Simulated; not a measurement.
MnPS3:
```xyz
10
Lattice="3.0153 5.2254 0.0000 -3.0153 5.2254 0.0000 -1.9888 0.0000 6.5059" Properties=species:S:1:pos:R:3 pbc="T T T"
Mn     0.0000     6.9734     0.0000
Mn     0.0000     3.4774     0.0000
P     -3.0132     5.2254     1.0986
P      1.0244     5.2254     5.4073
S     -2.0349     3.5266     1.6177
S      0.0460     6.9242     4.8883
S      0.0460     3.5266     4.8883
S     -2.0349     6.9242     1.6177
S     -3.0416     5.2254     4.8981
S      1.0527     5.2254     1.6078
```
The run started spin-polarised and ended antiferromagnetic, with the moments of the cell's two Mn atoms antiparallel.

Relaxed with r²SCAN+D4. Special points in fractions of this cell's reciprocal vectors: Γ (0.000, 0.000, 0.000); Y (0.500, 0.500, 0.000); M (0.500, 0.500, 0.500); A (0.000, 0.000, 0.500); L2 (0.000, 0.500, 0.500); V2 (0.000, 0.500, 0.000).

Problem. List the band energies nearest the valence-band maximum at these points for r²SCAN+D4 (plane waves, PAW).

Solution. In eV from the valence-band maximum; about four levels below and three above (degenerate sets whole), none deeper than 8.9 eV; points with the same levels are listed once.

| k | below | above |
|---|---|---|
| Γ ↑ | -1.34 -1.27 -0.24 -0.17 | 2.75 2.77 2.81 |
| Y ↑ | -1.57 -1.34 -0.24 -0.01 | 2.17 2.45 2.77 |
| M ↑ | -1.67 -1.25 -0.29 -0.27 | 2.32 2.43 2.78 |
| A ↑ | -1.38 -1.34 -0.21 -0.14 | 2.71 2.75 2.78 |
| L2 ↑ | -1.65 -1.32 -0.20 -0.13 | 2.21 2.42 2.77 |
| V2 ↑ | -1.59 -1.31 -0.38 -0.13 | 2.29 2.45 2.79 |

Space group C2/m. The first step of the workflow began from a Materials Project structure, measured or hypothetical; the Crystallography Open Database copy checked does not list it. Its standing as an ambient phase is unchecked. The cell was relaxed with r²SCAN+D4 under the symmetry of its start, as lowered by the spin order; its stability against distortions is not shown here. Spin order of the final state: antiferromagnetic, chosen from 5 collinear starts compared on coarse meshes (ties went to the first, and starts can fall back to one state), not a proven ground state. Other orbital occupations within this spin state were not tried. No Hubbard U is applied. Point labels and valley counts follow the cell and symmetry of the run, lower than the named group.

Potentials: the later of the program's two PAW sets.
